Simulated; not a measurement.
An input:

Input:
```yaml
crystal:
  lattice:
    - [1.5908144499, -5.5863186067, 0.0]
    - [1.5908144499, 5.5863186067, 0.0]
    - [0.0, 0.0, 4.9910837797]
  atoms:
    - { symbol: P, position: [0.0691412716, 0.9308587284, 0.3825899889] }
    - { symbol: P, position: [0.9308587284, 0.0691412716, 0.8825899889] }
    - { symbol: P, position: [0.7994288355, 0.2005711645, 0.1994760285] }
    - { symbol: P, position: [0.2005711645, 0.7994288355, 0.6994760285] }
    - { symbol: W, position: [0.406614163, 0.593385837, 0.5009339825] }
    - { symbol: W, position: [0.593385837, 0.406614163, 0.0009339825] }
kpoints:
  mp_grid: { grid: [13, 13, 8] }
  band_path:
    path:
      - [[0.0, 0.0, 0.0], [-0.5, 0.5, 0.0], [-0.27027345, 0.72972655, 0.0]]  # Γ-Y-C_0
      - [[0.27027345, 0.27027345, 0.0], [0.0, 0.0, 0.0], [0.0, 0.0, 0.5], [0.27027345, 0.27027345, 0.5]]  # Σ_0-Γ-Z-A_0
      - [[-0.27027345, 0.72972655, 0.5], [-0.5, 0.5, 0.5], [-0.5, 0.5, 0.0]]  # E_0-T-Y
      - [[0.0, 0.0, 0.0], [0.0, 0.5, 0.0], [0.0, 0.5, 0.5], [0.0, 0.0, 0.5], [-0.5, 0.5, 0.5]]  # Γ-S-R-Z-T
    npoints: 10
hamiltonian:
  xc: r2scan
  pseudopotentials: { kind: paw }
scf:
  n_extra_bands: 12
  convergence: { dr2_threshold: 0.0000000001 }
  occupations: { method: gaussian, width: 0.05 }
checkpoint: { write: metal.run }
output:
  forces: true
  stress: true
  eigenvalues: true
  cutoff_correction: 700 eV
  dos:
    e_range: [-15.0, 12.0]
    de: 0.05
    nscf_kmesh: { grid: [20, 20, 13] }
    projected: { site_lists: { cell: [P, W] } }
```

Problem. How many symmetry operations and irreducible k-points will the run report?

Solution. 4 operations, 245 of 1352 k-points.

Problem. With a cutoff of 500 eV, how many plane waves at Γ?

Solution. 2247.

It took about 9 core-minutes (a rough figure) on shared server cores.

Space group Cmc2_1. The first step of the workflow began from a Materials Project structure, measured or hypothetical; the Crystallography Open Database files this formula in space group No. 36, but the cells were not matched. Its standing as an ambient phase is unchecked. The cell was relaxed with r²SCAN under the symmetry of its start; whether a distortion lowers the energy is not shown. No spin polarisation was allowed. Scalar-relativistic: spin–orbit coupling is off unless named, which matters more the heavier the elements.

Potentials: the later of the program's two PAW sets.

The program is a plane-wave DFT code.
